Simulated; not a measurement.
Relaxed MgSe (wurtzite):

```
MgSe
1.0
    4.17146     0.00000     0.00000
   -2.08573     3.61259     0.00000
    0.00000     0.00000     6.71601
Mg Se
2 2
Direct
  0.66667   0.33333   0.49784
  0.33333   0.66667   0.99784
  0.66667   0.33333   0.87716
  0.33333   0.66667   0.37716
```

The atoms are displaced by Q × the pattern below (from a DFPT mode at Γ, largest move 1; Q in Å), at fixed cell.

```json
[
 {"atom": "Mg1", "x": "0.000", "y": "0.000", "z": "1.000"},
 {"atom": "Mg2", "x": "0.000", "y": "0.000", "z": "1.000"},
 {"atom": "Se3", "x": "0.000", "y": "0.000", "z": "-0.308"},
 {"atom": "Se4", "x": "0.000", "y": "0.000", "z": "-0.308"}
]
```

The numbers are results of LDA (plane waves to 420 eV, PAW, scalar-relativistic), not measurements. k mesh 9×9×5 (Γ-centred), Fermi-Dirac smearing 0.05 eV. Energies are smeared free energies. MgSe was relaxed with its symmetry unable to fall. This structure of MgSe comes from the Materials Project and wasn't matched to a measured cell, so whether it has been observed is unchecked; the measured ambient cells at hand have space group No. 225. ΔE is measured from the undisplaced structure.

```
Q (Å)   ΔE (meV/cell)
------  -------------
-0.100           69.5
-0.067           32.8
-0.033            8.6
0.000             0.0
0.033            10.2
0.067            42.8
0.100           101.9
```

### Question
Which DFPT wavenumber at Γ belongs to this mode?
A) 163 cm⁻¹
B) 54 cm⁻¹
C) 269 cm⁻¹

### Answer
C, 269 cm⁻¹. The curvature of the scan gives 269 cm⁻¹

(For displaced atoms, the force is minus the slope of the energy, and its curvature is a force constant, which sets phonon frequencies.)
